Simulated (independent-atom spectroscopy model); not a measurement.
**Th₂In: electron-excited X-ray lines**

Material: Th₂In, density 10.377 g/cm³ (from a DFT-relaxed cell). Calculated thin-foil intensities (RBEB ionisation, xraylib yields and rates) for an ideal detector. Only a fixed set of main lines is modelled (Kα, Kβ; from Sc Lℓ, Lη, Lα, Lβ1-4,6,15, Lγ1-3; from Gd Mα and Mβ, which are rough), and Siegbahn partners within 80 eV are merged at their weighted mean. Lines under 0.5 % are left out.

Conditions: 200 keV beam, spectrum up to 20 keV.

Peaks as energy (keV) (assignment, relative intensity): 2.905 (In Lℓ, 1.0), 2.996 (Th Mα1,2, 100.0), 3.147 (Th Mβ, 58.5), 3.286 (In Lα1,2, 27.8), 3.487 (In Lβ1, 10.9), 3.559 (In Lβ3,4, 2.8), 3.714 (In Lβ2,15, 3.1), 3.922 (In Lγ1, 1.2), 4.160 (In Lγ2,3, 0.54), 11.118 (Th Lℓ, 2.9), 12.809 (Th Lα2, 4.9), 12.968 (Th Lα1, 43.3), 14.970 (Th Lβ6, 0.73), 15.619 (Th Lβ2,15, 9.9), 15.641 (Th Lβ4, 2.1), 16.202 (Th Lβ1, 15.4), 16.426 (Th Lβ3, 1.9), 18.980 (Th Lγ1, 3.4), 19.304 (Th Lγ2, 0.56), 19.505 (Th Lγ3, 0.58).
